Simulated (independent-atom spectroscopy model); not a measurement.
**Angle-resolved photoemission from 2.8 nm InSb on SiC**

Simulated: angle-resolved photoelectron peak ratio of a uniform film on a substrate, with effective attenuation lengths from TPP-2M inelastic mean free paths (nominal band gaps) corrected for elastic scattering by the single-scattering albedo, Dirac-Hartree-Slater cross sections, magic-angle geometry in the dipole approximation. Angles are from the surface normal. Film InSb (5.17 g/cm³) on SiC (3.21 g/cm³), photon energy 1486.7 eV, peaks Sb 3d5/2 (film) and C 1s (substrate).

Attenuation lengths: 2.01 nm for the film peak in the film, 2.44 nm for the substrate peak in the film and 2.32 nm in the substrate.

The ratio is R = R∞·[1 − exp(−d/(L_f cos θ))]/exp(−d/(L_s cos θ)), with L_f and L_s the first two lengths and R∞ = 3.844 the ratio of the bulk signals, which holds the third.

| emission angle (°) | film/substrate ratio |
| --- | --- |
| 0 | 9.11 |
| 10 | 9.34 |
| 20 | 10.1 |
| 30 | 11.6 |
| 40 | 14.4 |
| 45 | 16.8 |
| 50 | 20.3 |
| 55 | 26.0 |
